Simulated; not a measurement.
**Two states of CoCl₂**

```
CELL_PARAMETERS angstrom
5.85456 0.00000 0.00000
0.00000 5.85456 0.00000
0.00000 0.00000 3.84850
ATOMIC_POSITIONS crystal
Co 0.00000 0.00000 0.00000
Co 0.50000 0.50000 0.50000
Cl 0.30400 0.30400 0.00000
Cl 0.69600 0.69600 0.00000
Cl 0.80400 0.19600 0.50000
Cl 0.19600 0.80400 0.50000
```

Level: PBEsol, with U_eff = 1.6 eV on Co d (all-electron-ortho-atomic projectors); 420 eV; 4×4×6 Γ-centred mesh; fermi-dirac occupations (width 0.1 eV); the program, fixed geometry.

State A: Co1 up, Co2 up (collinear spin). State B: Co1 up, Co2 down (collinear spin).

**Question.** Compare the two self-consistent states.

**Answer.** State B is lower by 15.3 meV an atom at zero smearing.

```json
{"state": "A", "free energy (meV/atom)": "15.3", "largest moment in a small sphere (μB)": "2.60", "net moment (μB/cell)": "6.00", "gap on mesh (eV)": "1.15", "pressure (GPa)": "-6.6", "largest force (eV/Å)": "0.19"}
{"state": "B", "free energy (meV/atom)": "0.0", "largest moment in a small sphere (μB)": "2.55", "net moment (μB/cell)": "0.00", "gap on mesh (eV)": "1.34", "pressure (GPa)": "-6.9", "largest force (eV/Å)": "0.21"}
```

Origin: a known structure type with other elements, at an estimated volume, so it need not be a known compound. Caveats: gaps of Fe, Co and Ni magnets come out low on these datasets.

Time and hardware: of two timed runs behind this (inputs of 6 atoms), the shorter took 47 s of wall time and the longer 61 s, on one thread (processor not recorded). The program was a development build.
